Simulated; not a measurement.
Zr (bcc (W type)), relaxed with r²SCAN+D4 (plane waves, PAW): a = b = c = 3.576 Å, α = β = γ = 90.00°.

| Property | Result |
|---|---|
| B₀ by P(V) fit (GPa) | 88.8 |

The same phase is relaxed and computed with LDA in the same code. What are the cell and these values now?

a = b = c = 3.481 Å, α = β = γ = 90.00°.

- B₀ by P(V) fit (GPa) = 96.5

Not the usual ambient phase: Zr, bcc (W type). Unstable at this level: Zr, bcc (W type) with r²SCAN+D4. All cells were relaxed under the symmetry of their starts (and spin orders); stability against distortions was not tested throughout. Rows with no word on spin ran without spin polarisation. Scalar-relativistic: spin–orbit coupling is off unless named, which matters more the heavier the elements.

Potentials: the later of the program's two PAW sets.

The program is a plane-wave DFT code.
